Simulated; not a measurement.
Relaxed SiO₂ (space group Fd-3m):

```
CELL_PARAMETERS angstrom
      0.00000     3.70063     3.70063
      3.70063     0.00000     3.70063
      3.70063     3.70063     0.00000
ATOMIC_POSITIONS crystal
  Si 0.75000 0.75000 0.75000
  Si 0.50000 0.50000 0.50000
  O  0.62500 0.62500 0.12500
  O  0.62500 0.12500 0.62500
  O  0.62500 0.62500 0.62500
  O  0.12500 0.62500 0.62500
```

In this cell atom 5 (O, nearest neighbour Si at 1.602 Å; its periodic images, 5.2 Å or more away, move with it) is moved by s along Cartesian x, unit vector (1.000, 0.000, 0.000); all other atoms and the cell stay fixed.

These are r2SCAN (plane waves to 500 eV, PAW, scalar-relativistic) values and carry that method's errors. k mesh 6×6×6 (Γ-centred), Fermi-Dirac smearing 0.05 eV. The energy includes the smearing's −TS. SiO2 was relaxed with its symmetry unable to fall. This is a high-temperature form of SiO2. ΔE is measured from the undisplaced structure.

| s (Å) | ΔE (meV/cell) |
|---|---|
| -0.320 | 1251 |
| -0.256 | 810 |
| -0.192 | withheld |
| -0.128 | 205 |
| -0.064 | 51 |
| 0.000 | 0 |
| 0.064 | 51 |
| 0.128 | 205 |
| 0.192 | withheld |
| 0.256 | 810 |
| 0.320 | 1251 |

Problem. Fit an even polynomial form (powers 2, 4) to the given rows and predict ΔE at s = 0.192.

Solution. Least squares on the 9 given rows: ΔE = (12600)·s² + (-3707)·s⁴, in meV/cell with s in Å; root-mean-square residual 0.4 meV/cell. At 0.192 the fit gives 459 meV/cell; the calculation gives 459 meV/cell, the same to the digits shown. The quadratic term alone would give 464 meV/cell.

(For displaced atoms, the force is minus the slope of the energy, and its curvature is a force constant, which sets phonon frequencies.)
